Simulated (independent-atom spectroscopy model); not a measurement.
## X-ray reflectivity of MoSe₂ / GaN

Simulated: specular X-ray reflectivity by Parratt recursion with Névot-Croce roughness and Henke factors; no beam divergence or background; θ is the grazing angle of incidence, not 2θ. Photon energy 10000 eV; layers from the top.

```csv
layer,density (g/cm³),thickness (nm),roughness of its top (nm)
MoSe₂,6.68,2.26,0.69
GaN,6.15,substrate,0.44
```

| θ (°) | log₁₀ R |
| --- | --- |
| 0.1 | -0.01 |
| 0.15 | -0.02 |
| 0.2 | -0.02 |
| 0.25 | -0.05 |
| 0.3 | -0.90 |
| 0.35 | -1.38 |
| 0.4 | -1.71 |
| 0.45 | -1.98 |
| 0.5 | -2.21 |
| 0.55 | -2.42 |
| 0.6 | -2.61 |
| 0.65 | -2.79 |
| 0.7 | -2.96 |
| 0.75 | -3.12 |
| 0.8 | -3.28 |
| 0.85 | -3.44 |
| 0.9 | -3.60 |
| 0.95 | -3.76 |
| 1 | -3.92 |
| 1.05 | -4.08 |
| 1.1 | -4.25 |
| 1.15 | -4.42 |
| 1.2 | -4.59 |
| 1.25 | -4.77 |
| 1.3 | -4.95 |
| 1.35 | -5.14 |
| 1.4 | -5.34 |
| 1.45 | -5.53 |
| 1.5 | -5.74 |
| 1.55 | -5.94 |
| 1.6 | -6.14 |
| 1.65 | -6.33 |
| 1.7 | -6.50 |
| 1.75 | -6.65 |
| 1.8 | -6.77 |
| 1.85 | -6.88 |
| 1.9 | -6.97 |
| 1.95 | -7.05 |
| 2 | -7.13 |
| 2.05 | -7.22 |

The reflectivity stays below one half from 0.3° on. Away from its ends the grid shows no minima deeper than 0.02 in log₁₀ R, and log₁₀ R is -7.2 at 2.05°.
